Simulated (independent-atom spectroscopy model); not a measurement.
Y₂InNi₂: electron backscattering and penetration

Material: Y₂InNi₂, density 6.706 g/cm³ (from a DFT-relaxed cell). Monte Carlo simulation with 6000 electron tracks, free-atom Dirac elastic cross sections and the Joy-Luo stopping power; no straggling, secondaries or channelling.

Beam tilt 0° from the normal.

```
beam (keV)  backscatter coefficient  mean exit energy / beam energy  depth holding 99 % of tracks (nm)  median deposition depth (nm)  radius holding 90 % of exits (nm)
         2                     0.34                            0.72                                 42                            12                                 18
        25                     0.35                            0.71                               2000                           600                               1100
        30                     0.36                            0.71                               2700                           810                               1500
```

Run: 2.3 s of CPU time on 1 thread of Intel(R) Xeon(R) Processor @ 2.60GHz (shared host), peak memory 0.87 GiB.
